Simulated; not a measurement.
**From Sb2Ru to Sb2Os**

The calculation used DFT PBE, scalar-relativistic, plane waves, PAW. All cells share a 420 eV cutoff and Γ-centred k meshes spaced at most about 0.3 Å⁻¹ (about 0.25 or finer for metals, 2π included). No spin polarisation.

Formation energies are uncorrected and refer to the elements' standard structures at the same level.


```
Sb Ru
1.0
     6.02248    0.00000    0.00000
     0.00000    6.74959    0.00000
     0.00000    0.00000    3.22608
Sb Ru
4 2
Direct
  0.18234 0.35768 0.00000
  0.81766 0.64232 0.00000
  0.68234 0.14232 0.50000
  0.31766 0.85768 0.50000
  0.00000 0.00000 0.00000
  0.50000 0.50000 0.50000
```

Question: Predict cell, gap and energy of Sb2Os in the same type.

Answer: Sb2Os (COD) has a = 6.015 Å, b = 6.763 Å, c = 3.254 Å, 22.06 Å³/atom, shortest distance 2.66 Å (Sb–Os), formation energy 0.01 eV/atom, a gap of 0.35 eV on its mesh. The volume per atom changes by +0.9 % and the formation energy by +0.23 eV/atom (from unrounded values). The gap widens by 0.31 eV. The covalent radius goes from 1.46 Å (Ru) to 1.44 Å (Os), a change of -0.02 Å, and the nearest contact of that site goes from 2.65 Å (Ru–Sb) to 2.66 Å (Os–Sb); the electronegativity goes from 2.20 to 2.20.

```yaml
crystal:
  lattice:
    - [6.01500, 0.00000, 0.00000]
    - [0.00000, 6.76348, 0.00000]
    - [0.00000, 0.00000, 3.25405]
  atoms:
    - { symbol: Sb, position: [0.18162, 0.35791, 0.00000] }
    - { symbol: Sb, position: [0.81838, 0.64209, 0.00000] }
    - { symbol: Sb, position: [0.68162, 0.14209, 0.50000] }
    - { symbol: Sb, position: [0.31838, 0.85791, 0.50000] }
    - { symbol: Os, position: [0.00000, 0.00000, 0.00000] }
    - { symbol: Os, position: [0.50000, 0.50000, 0.50000] }
```

Spin–orbit coupling, which can matter for Os and Sb, is left out. Kohn–Sham gaps at this level usually fall short of measured ones. The missing spin–orbit coupling can work the other way here. Small gaps are read on the mesh alone, which can miss the band edge. A negative formation energy doesn't yet make a cell stable against other compositions.
